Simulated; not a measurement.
According to plane-wave PAW r²SCAN, NiO in the nearly rock salt structure (R-3m) relaxes to a = 2.949 Å, c = 7.194 Å. Ni has 6 nearest neighbours from 2.08 Å (octahedral); O has 6 nearest neighbours from 2.08 Å (octahedral). Against the elements it lies at -1148 meV/atom, with no fitted shifts.

It is gapped at this level: 2.39 eV (indirect). Electrons at the band edge weigh 0.97, 1.1, 1.2 mₑ (principal values). The hole mass is 0.77, 0.90, 6.8 mₑ (principal values). The magnetic state found is antiferromagnetic.

The bulk modulus is 217 GPa. The elastic constants imply a Debye temperature near 611 K. Bader charges are Ni +1.25, O -1.25 e.

The cell lies within 0.08 Å of space group Fm-3m (rock salt), so the lower symmetry may be a remainder of the relaxation or due to the spin order. The cell was relaxed with r²SCAN under the symmetry of its start, as lowered by the spin order. The final state is antiferromagnetic, chosen from 3 collinear starts compared on coarse meshes (ties went to the first, and starts can fall back to one state), not a proven ground state. Textbook magnetic order: antiferromagnetic. Other orbital occupations within this spin state were not tried. No Hubbard U is applied. The references are the lowest solids computed at this level, not always the standard phases (solids in place of the gases).

Potentials: the earlier of the program's two PAW sets. The files were generated under PBE; for other functionals the program regenerates the frozen cores, and for LDA and PBEsol the local potential too.
